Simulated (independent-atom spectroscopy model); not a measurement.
X-ray reflectivity of HfN / SiO₂ / MoSe₂ / MgO

Calculated: specular X-ray reflectivity by Parratt recursion with Névot-Croce roughness and Henke factors; no beam divergence or background; θ is the grazing angle of incidence, not 2θ. Photon energy 8047.8 eV; layers from the top.

```tsv
layer	density (g/cm³)	thickness (nm)	roughness of its top (nm)
HfN	12.3	15.2	0.71
SiO₂	1.89	2.59	0.57
MoSe₂	5.89	8.87	0.86
MgO	3.58	substrate	0.55
```

(θ (°), log₁₀ R): (0.090, -0.01), (0.130, -0.02), (0.170, -0.03), (0.210, -0.04), (0.250, -0.05), (0.290, -0.06), (0.330, -0.08), (0.370, -0.11), (0.410, -0.17), (0.450, -0.29), (0.490, -0.68), (0.530, -1.96), (0.570, -1.29), (0.610, -1.17), (0.650, -1.36), (0.690, -1.80), (0.730, -3.17), (0.770, -2.37), (0.810, -1.87), (0.850, -1.84), (0.890, -2.12), (0.930, -2.78), (0.970, -4.88), (1.010, -3.11), (1.050, -2.73), (1.090, -2.61), (1.130, -2.68), (1.170, -3.01), (1.210, -3.89), (1.250, -4.22), (1.290, -3.45), (1.330, -3.31), (1.370, -3.40), (1.410, -3.58), (1.450, -3.86), (1.490, -4.51), (1.530, -5.45), (1.570, -4.21), (1.610, -3.93), (1.650, -3.96), (1.690, -4.22), (1.730, -4.65), (1.770, -5.28), (1.810, -7.98), (1.850, -5.15), (1.890, -4.65), (1.930, -4.51), (1.970, -4.63), (2.010, -5.01), (2.050, -5.79), (2.090, -6.32), (2.130, -5.72), (2.170, -5.42), (2.210, -5.27), (2.250, -5.26), (2.290, -5.45), (2.330, -5.86), (2.370, -6.19), (2.410, -6.00), (2.450, -5.90)

The reflectivity stays below one half from 0.49° on. Away from its ends the grid shows 8 minima deeper than 0.02 in log₁₀ R, and log₁₀ R is -5.9 at 2.45°.
